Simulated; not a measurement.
Task: Name crystals whose computed values (DFT-PBEsol with PAW potentials) fall in these windows: Θ_D (K) 210 to 260; G_Hill (GPa) 35 to 44.

Result: 

| crystal | Θ_D (K) | G_Hill (GPa) |
|---|---|---|
| LuSb, rock salt | 233 | 40.7 |
| ScAu, CsCl type | 244 | 40.0 |
| ScPt, CsCl type | 251 | 43.2 |
| Ce3Bi4Pd3, I-43d (Ce on 12a, Bi on 16c, Pd on 12b) | 219 | 39.0 |
| CuAu, L1₀ or tetragonal B2 | 216 | 36.5 |
Others may fit too.

Caveat: open 4f shells can settle in a state that is not the lowest. Standing as an ambient phase not checked: LuSb, rock salt; ScAu, CsCl type; ScPt, CsCl type; Ce3Bi4Pd3, I-43d (Ce on 12a, Bi on 16c, Pd on 12b). All cells were relaxed under the symmetry of their starts (and spin orders); stability against distortions was not tested throughout. Rows with no word on spin ran without spin polarisation. No Hubbard U is applied. Spin–orbit coupling is left out wherever it is not named.

Potentials: the later of the program's two PAW sets.
